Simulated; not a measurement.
# How far is this SnF from the hull?

These are results of DFT PBE, scalar-relativistic, plane waves, PAW, not measurements. Settings: cutoff 420 eV, Γ-centred meshes spaced at most about 0.3 Å⁻¹, and about 0.25 Å⁻¹ or finer for metals (2π included), Gaussian smearing. No spin polarisation.

Formation energies are uncorrected and refer to the elements' standard structures at the same level (F₂ as a molecule). The references include grey tin.

Temperature and zero-point effects are left out. No dispersion correction is applied, so the spacing and binding between layers, chains or molecules are poorly described (SnF R3m). In SnF R3m an odd number of electrons in the primitive cell allows no gap without spin; a larger cell or a magnetic state could open one.

The competitors are the elements and 4 reference phases of this chemical system (from databases or known types: Sn3F8, SnF2, SnF3, SnF4), relaxed at the same level; other known phases may be missing.

The candidate was reached from: close-packed metal layers stacked A, repeated with a shift to B.

```
Sn F
1.0
     1.65396    0.95492    4.32430
    -1.65396    0.95492    4.32430
     0.00000   -1.90983    4.32430
Sn F
1 1
Direct
  0.95692 0.95692 0.95692
  0.79432 0.79432 0.79432
```

The lowest competing mixture at this composition:

| phase | space group | source | share of atoms | ΔE_f (eV/atom) |
| --- | --- | --- | --- | --- |
| Sn | - | element | 0.2500 | 0.000 |
| SnF2 | P2_12_12_1 (No. 19) | Materials Project | 0.7500 | -2.265 |

Question: What are the hull's energy here, the candidate's formation energy and its margin?

Answer: The hull lies at -1.699 eV/atom, the weighted sum of the last column. The candidate has -1.470 eV/atom, which is 0.23 eV/atom above it. The candidate matches no cell in the subsets of the Crystallography Open Database and the Materials Project at hand. The margin is far too high for a likely synthesis.
